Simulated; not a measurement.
AlB2:
Space group P6/mmm (No. 191); a = b = 2.974 Å, c = 3.229 Å, α = β = 90.00°, γ = 120.00°

```tsv
atom	site	symmetry	x	y	z
Al	1a	6/mmm	0.0000	0.0000	0.0000
B	2d	-6m2	0.3333	0.6667	0.5000
```

Relaxed at zero pressure with the unnamed program at the LDA level (PAW).

### Question
The volume is raised by 3 % and shape and atoms relax at that volume. What pressure results, and how do the axes share the change?

### Answer
-5.4 GPa; a 0.8 %, b 0.8 %, c 1.4 %; the energy rises by 4 meV/atom.

### Question
Give the new structure.

### Answer

Space group P6/mmm (No. 191); a = 2.998 Å, b = 2.998 Å, c = 3.273 Å, α = 90.00°, β = 90.00°, γ = 120.00°

| atom | site | symmetry | x | y | z |
|---|---|---|---|---|---|
| Al | 1a | 6/mmm | 0.0000 | 0.0000 | 0.0000 |
| B | 2d | -6m2 | 0.3333 | 0.6667 | 0.5000 |

The phase is kept; no other phase was compared at this pressure.

Symmetry was held in the LDA relaxation; of distortions, only those at the zone centre were tested.

Potentials: the later of the program's two PAW sets.
